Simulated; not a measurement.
An input:

Input:
```yaml
crystal:
  lattice:
    - [3.5716294865, 0.0, 0.0]
    - [-1.7858147433, 3.0931218682, 0.0]
    - [0.0, 0.0, 3.3770306602]
  atoms:
    - { symbol: C, position: [0.2325962259, 0.4651924518, 0.25] }
    - { symbol: C, position: [0.5348075482, 0.7674037741, 0.5833333333] }
    - { symbol: C, position: [0.2325962259, 0.7674037741, 0.9166666667] }
    - { symbol: C, position: [0.7674037741, 0.5348075482, 0.75] }
    - { symbol: C, position: [0.4651924518, 0.2325962259, 0.0833333333] }
    - { symbol: C, position: [0.7674037741, 0.2325962259, 0.4166666667] }
kpoints:
  mp_grid: { grid: [9, 9, 8] }
basis: { xc_grid: 2 }
hamiltonian:
  xc: pbe
  pseudopotentials: { kind: paw }
scf:
  occupations: { method: gaussian, width: 0.01 }
relax:
  f_tol: 0.01
  max_steps: 60
  cell: { stress_tol: 0.03 }
output: { eigenvalues: true }
```

**Question.** How many symmetry operations and irreducible k-points will the run report?

**Answer.** 12 operations, 60 of 648 k-points.

**Question.** With a cutoff of 420 eV, how many plane waves at Γ?

**Answer.** 737.

It took about 6 core-seconds (a rough figure) on shared server cores.

Space group P6_122. The start of the workflow was typed in or built on a structure type; neither database checked (COD, Materials Project) lists it. It is not the phase usual at ambient conditions (space group No. 194, 227). The PBE relaxation kept the symmetry of its start; its stability against distortions is not shown here.

Potentials: the later of the program's two PAW sets.

The program is a plane-wave DFT code.
